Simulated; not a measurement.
Polymorphs of CdTe, each relaxed with PBEsol in a plane-wave PAW code:

A: P6_222
a = 4.523 Å, b = 4.523 Å, c = 10.264 Å, α = 90.00°, β = 90.00°, γ = 120.00°

```tsv
atom	site	symmetry	x	y	z
Cd	3d	222	0.5000	0.0000	0.5000
Te	3c	222	0.5000	0.0000	0.0000
```

B: CsCl type (Pm-3m)
a = 3.7028 Å, b = 3.7028 Å, c = 3.7028 Å, α = 90.00°, β = 90.00°, γ = 90.00°

```json
[
 {"atom": "Cd", "site": "1a", "symmetry": "m-3m", "x": "0.0000", "y": "0.0000", "z": "0.0000"},
 {"atom": "Te", "site": "1b", "symmetry": "m-3m", "x": "0.5000", "y": "0.5000", "z": "0.5000"}
]
```

Problem. Rank these by energy per atom at 0 K (lowest first), as PBEsol gives it.

Solution. A (+0 meV/atom), B (+385 meV/atom)

Problem. Give each one's gap.

Solution. A 0.09 eV; B no gap.

Typed or built starts, not in the databases checked: A; B. Not the usual ambient phase: A; B. Unstable at this level: B. All cells were relaxed under the symmetry of their starts (and spin orders); stability against distortions was not tested throughout. Scalar-relativistic: spin–orbit coupling is off unless named, which matters more the heavier the elements.

Energies hold the estimated change up to a 700 eV cutoff; steps of a few meV lie near the error of the meshes.

Potentials: the earlier of the program's two PAW sets. The files were generated under PBE; for other functionals the program regenerates the frozen cores, and for LDA and PBEsol the local potential too.
